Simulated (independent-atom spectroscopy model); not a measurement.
**YNiC₂: photoelectron survey**

Material: YNiC₂, density 5.882 g/cm³ (from a DFT-relaxed cell). Peak areas are calculated for a homogeneous solid (computed cross sections, dipole angular factors, TPP-2M paths, tabulated binding energies of the elements, no chemical shifts). The TPP-2M gap parameter is set to 0, which shortens the paths if the solid is an insulator. Listed are full shells bound by more than 14 eV, with kinetic energy above 150 eV and area above 1 % of the strongest (a doublet is listed only if both partners pass the cuts on binding and kinetic energy, and then whole if its stronger partner passes 1 %); Auger lines and the 2s levels of N, O and F are left out, and shallow levels are bands in real solids.

Conditions: photon energy 1486.7 eV, 60° between source and analyser.

```tsv
binding energy (eV)	assignment	relative intensity
18.0	C 2s	1.3
23.1	Y 4p3/2	8.0
24.4	Y 4p1/2	4.1
43.8	Y 4s	4.4
66.2	Ni 3p3/2	18.7
68.0	Ni 3p1/2	9.7
110.8	Ni 3s	11.6
155.8	Y 3d5/2	42.2
157.7	Y 3d3/2	29.1
284.2	C 1s	23.2
298.8	Y 3p3/2	54.0
310.6	Y 3p1/2	27.5
392.0	Y 3s	21.9
852.7	Ni 2p3/2	100.0
870.0	Ni 2p1/2	50.7
1008.6	Ni 2s	31.2
```

Task: How do the shares of the listed intensity compare with the atomic fractions?

Result: Ni: 50.7 % of the intensity, 25.0 % of the atoms; Y: 43.7 % of the intensity, 25.0 % of the atoms; C: 5.6 % of the intensity, 50.0 % of the atoms. Subshell cross sections and mean free paths differ from peak to peak.
